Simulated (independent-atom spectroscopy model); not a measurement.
## KMnSe₂: electron backscattering and penetration

Material: KMnSe₂, density 3.919 g/cm³ (from a DFT-relaxed cell). Monte Carlo simulation with 6000 electron tracks, free-atom Dirac elastic cross sections and the Joy-Luo stopping power; no straggling, secondaries or channelling.

Beam tilt 30° from the normal.

```
beam (keV)  backscatter coefficient  mean exit energy / beam energy  depth holding 99 % of tracks (nm)  median deposition depth (nm)  radius holding 90 % of exits (nm)
         5                     0.35                            0.70                                240                            72                                140
        10                     0.35                            0.70                                740                           220                                430
        50                     0.35                            0.71                              11000                          3300                               6600
```

Run: 1.3 s of CPU time on 1 thread of Intel(R) Xeon(R) Processor @ 2.60GHz (shared host), peak memory 0.87 GiB.
